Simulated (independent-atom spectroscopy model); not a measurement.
**Angle-resolved photoemission from 3 nm Cu on Si**

Simulated: angle-resolved photoelectron peak ratio of a uniform film on a substrate, with effective attenuation lengths from TPP-2M inelastic mean free paths (nominal band gaps) corrected for elastic scattering by the single-scattering albedo, Dirac-Hartree-Slater cross sections, magic-angle geometry in the dipole approximation. Angles are from the surface normal. Film Cu (8.19 g/cm³) on Si (2.33 g/cm³), photon energy 1486.7 eV, peaks Cu 2p3/2 (film) and Si 2s (substrate).

Attenuation lengths: 0.782 nm for the film peak in the film, 1.63 nm for the substrate peak in the film and 2.75 nm in the substrate.

The ratio is R = R∞·[1 − exp(−d/(L_f cos θ))]/exp(−d/(L_s cos θ)), with L_f and L_s the first two lengths and R∞ = 7.695 the ratio of the bulk signals, which holds the third.

| emission angle (°) | film/substrate ratio |
| --- | --- |
| 0 | 47.3 |
| 10 | 48.7 |
| 20 | 53.5 |
| 30 | 63.4 |
| 40 | 84.1 |
| 45 | 103 |
| 50 | 134 |
| 55 | 189 |
